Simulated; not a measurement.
Energy ranking of Li₂AlO structures

These are results of an electronic-structure code, DFT PBE, scalar-relativistic, plane waves, PAW, not measurements. All cells share a 420 eV cutoff and Γ-centred k meshes spaced at most about 0.3 Å⁻¹ (about 0.25 or finer for metals, 2π included). No spin polarisation.

Formation energies are uncorrected and refer to the elements' standard structures at the same level (O₂ as a molecule).

Temperature and zero-point effects are left out. Only the structures computed here compete, so a lower one can exist. For metals, differences of a few meV/atom aren't resolved. In R3m, Immm, P3m1, P-3m1 at 12.6 Å³/atom an odd number of electrons in the primitive cell allows no gap without spin; a larger cell or a magnetic state could open one.

Invented guesses were relaxed alike, and ends that match in structure were merged. ΔE counts from the first row. Coordination counts Al or Li atoms around O (for each partner element, those within 1.25 times its shortest distance or 1.15 times the sum of covalent radii, where it is the nearest in units of that sum or under 1.3; a plus sign parts groups by distance over the sum of covalent radii).

```tsv
#	reached from	type and space group	atoms	Å³/atom	coordination	ΔE (meV/atom)	gap on mesh (eV)
1	ScAgS2 type (R3m)	R3m (No. 160)	4	13.6	O 5	0	0.00
2	a cell proposed by chemical analogy	P-3m1 (No. 164)	8	12.4	O 7	11	0.00
3	random cell	Immm (No. 71)	4	12.8	O 6	11	0.00
4	random cell	P3m1 (No. 156)	4	13.0	O 6	49	0.00
5	random cell	P-3m1 (No. 164)	4	12.6	O 6	111	0.00
6	random cell	P4_2/mmc (No. 131)	8	14.5	O 2+4	138	0.00
```

The lowest: Space group R3m (No. 160), trigonal, a = 3.350 Å, c = 16.736 Å. Li on its first site is surrounded by 1 O at 1.86 Å, 3 Li at 2.61 Å and 3 Al at 2.72 Å; Li on its second site is surrounded by 3 O at 1.94 Å, 3 Li at 2.61 Å and 3 Al at 2.72 Å; around Al lie 1 O at 1.80 Å and 6 Li at 2.72 Å; around O lie 1 Al at 1.80 Å and 4 Li at 1.86–1.94 Å. Its energy over the elements is −1.19 eV/atom. A negative formation energy is needed for stability but isn't enough: competing phases decide. An observed structure of this formula, if there is one, may be missing.

```cif
data_structure
_symmetry_space_group_name_H-M 'R3m:H'
_symmetry_Int_Tables_number 160
_cell_length_a 3.3501
_cell_length_b 3.3501
_cell_length_c 16.7362
_cell_angle_alpha 90.000
_cell_angle_beta 90.000
_cell_angle_gamma 120.000
_cell_volume 162.67
loop_
_atom_site_label
_atom_site_type_symbol
_atom_site_symmetry_multiplicity
_atom_site_Wyckoff_symbol
_atom_site_fract_x
_atom_site_fract_y
_atom_site_fract_z
_atom_site_occupancy
Li1 Li 3 a 0.66667 0.33333 0.10163 1
Li2 Li 3 a 0.00000 0.00000 0.20619 1
Al1 Al 3 a 0.66667 0.33333 0.32038 1
O1 O 3 a 0.66667 0.33333 0.21279 1
```

The second: Space group P-3m1 (No. 164), trigonal, a = 3.042 Å, c = 12.370 Å. Li on its first site is surrounded by 3 O at 1.88 Å, 1 O at 2.12 Å and 6 Li at 2.27 Å; around Li on its second site lie 3 O at 1.91 Å, 3 Li at 2.27 Å, 6 Li at 3.04 Å, 3 Li at 3.36 Å and 3 Al at 3.39 Å; Al is surrounded by 9 Al at 2.88–3.04 Å and 3 Li at 3.39 Å; O has 6 Li at 1.88–1.91 Å and 1 Li at 2.12 Å. Counting Al or Li atoms around O, the first has O 5 and the second has O 7. Cells relaxed within their symmetry can be saddle points.

Space group P-3m1 (No. 164). a = 3.042 Å, b = 3.042 Å, c = 12.370 Å, α = 90.00°, β = 90.00°, γ = 120.00°
```csv
atom,site,symmetry,x,y,z
Li,2d,3m.,0.6667,0.3333,0.9420
Li,2c,3m.,0.0000,0.0000,0.8264
Al,2d,3m.,0.3333,0.6667,0.4079
O,2d,3m.,0.3333,0.6667,0.8869
```

Some candidate types were left out of the draw beforehand, so a known form may be missing.
